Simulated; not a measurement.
Relaxed GeP3 (space group R-3m):

```yaml
crystal:
  lattice:
    - [7.00812, 4.04614, 6.25953]
    - [-3.50406, 2.02307, 3.12976]
    - [0.00000, -4.04614, 3.12976]
  atoms:
    - { symbol: Ge, position: [0.36829, 0.73657, 0.73657] }
    - { symbol: Ge, position: [0.86829, 0.73657, 0.73657] }
    - { symbol: Ge, position: [0.13171, 0.26343, 0.26343] }
    - { symbol: Ge, position: [0.63171, 0.26343, 0.26343] }
    - { symbol: P, position: [0.10917, 0.21835, 0.74246] }
    - { symbol: P, position: [0.60917, 0.21835, 0.74246] }
    - { symbol: P, position: [0.39083, 0.78165, 0.25754] }
    - { symbol: P, position: [0.89083, 0.78165, 0.25754] }
    - { symbol: P, position: [0.37123, 0.21835, 0.21835] }
    - { symbol: P, position: [0.87123, 0.21835, 0.21835] }
    - { symbol: P, position: [0.12877, 0.78165, 0.78165] }
    - { symbol: P, position: [0.62877, 0.78165, 0.78165] }
    - { symbol: P, position: [0.10917, 0.74246, 0.21835] }
    - { symbol: P, position: [0.60917, 0.74246, 0.21835] }
    - { symbol: P, position: [0.39083, 0.25754, 0.78165] }
    - { symbol: P, position: [0.89083, 0.25754, 0.78165] }
```

The atoms are displaced by Q × the pattern below (from a DFPT mode at L = (0.5, 0.0, 0.0), largest move 1; Q in Å), at fixed cell. (q is in reciprocal vectors of the primitive cell; the cell shown is doubled to hold the pattern.)

```csv
atom,x,y,z
Ge1,0.500,-0.866,0.000
Ge2,-0.500,0.866,0.000
Ge3,-0.500,0.866,0.000
Ge4,0.500,-0.866,0.000
P5,-0.392,0.766,-0.055
P6,0.392,-0.766,0.055
P7,0.392,-0.766,0.055
P8,-0.392,0.766,-0.055
P9,0.351,-0.609,0.000
P10,-0.351,0.609,0.000
P11,-0.351,0.609,0.000
P12,0.351,-0.609,0.000
P13,-0.467,0.722,0.055
P14,0.467,-0.722,-0.055
P15,0.467,-0.722,-0.055
P16,-0.467,0.722,0.055
```

All values below come from LDA (plane waves to 420 eV, PAW, scalar-relativistic). k mesh 5×9×9 (Γ-centred), Fermi-Dirac smearing 0.05 eV. With partly filled bands, energies and forces of such displacements shift with the k mesh and the smearing. GeP3 was relaxed with its symmetry unable to fall.

At one point of the scan the forces (eV/Å) are:

| atom | Fx | Fy | Fz |
|---|---|---|---|
| Ge1 | 0.129 | -0.235 | 0.000 |
| Ge2 | -0.139 | 0.229 | 0.000 |
| Ge3 | -0.129 | 0.235 | 0.000 |
| Ge4 | 0.139 | -0.229 | 0.000 |
| P5 | -0.080 | 0.064 | -0.029 |
| P6 | -0.003 | -0.106 | -0.028 |
| P7 | 0.080 | -0.064 | 0.029 |
| P8 | 0.003 | 0.106 | 0.028 |
| P9 | 0.028 | -0.069 | 0.005 |
| P10 | -0.046 | 0.059 | 0.005 |
| P11 | -0.028 | 0.069 | -0.005 |
| P12 | 0.046 | -0.059 | -0.005 |
| P13 | -0.093 | 0.050 | -0.028 |
| P14 | 0.015 | -0.101 | -0.029 |
| P15 | 0.093 | -0.050 | 0.028 |
| P16 | -0.015 | 0.101 | 0.029 |

**Question.** Which point is it?
A. Q = -0.093 Å
B. Q = -0.280 Å
C. Q = -0.140 Å
D. Q = -0.233 Å

**Answer.** C, Q = -0.140 Å

(A displaced cell: forces are minus the slopes of the energy, force constants its curvatures, and phonons follow from these.)
